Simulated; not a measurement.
Given:

AgCl:
```
CELL_PARAMETERS angstrom
      0.00000     2.72371     2.72371
      2.72371     0.00000     2.72371
      2.72371     2.72371     0.00000
ATOMIC_POSITIONS crystal
  Ag 0.50000 0.50000 0.50000
  Cl 0.00000 0.00000 0.00000
```

This is the PBEsol-relaxed structure.

All from DFT-PBEsol with PAW potentials, unless another level is named. Give the electronic dielectric constant ε∞ (DFPT).

5.52.

What about the Born charges (a third of the trace)?

Ag +1.42, Cl -1.42 e.

Space group Fm-3m (rock salt). Symmetry was held in the PBEsol relaxation. No spin polarisation was allowed. Scalar-relativistic: spin–orbit coupling is off unless named, which matters more the heavier the elements.

Potentials: the later of the program's two PAW sets.
